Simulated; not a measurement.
P in space group I4_132 (No. 214; P on 8a) under volume change, DFT-PBEsol with PAW potentials, scaled uniformly.

```tsv
V (Å³/atom)	E − E(relaxed) (meV/atom)	P (GPa)
24.878	38.6	5.77
25.698	15.5	3.32
26.518	3.6	1.45
27.339	0.0	0.00
28.159	3.0	-1.13
28.979	11.1	-1.98
29.799	22.8	-2.57
```

Problem. What does a third-order Birch–Murnaghan fit give for V₀, B₀ and B′?

Solution. V₀ = 27.33 Å³/atom, B₀ = 42.6 GPa, B′ = 8.0.

The start of the workflow was typed in or built on a structure type; neither database checked (COD, Materials Project) lists it. It is not the phase usual at ambient conditions (space group No. 64). The cell was relaxed with PBEsol under the symmetry of its start. At this level the phase is dynamically unstable (imaginary phonons). The volume moved by 30 % from the start of the relaxation.

Potentials: the earlier of the program's two PAW sets. The files were generated under PBE; for other functionals the program regenerates the frozen cores, and for LDA and PBEsol the local potential too.
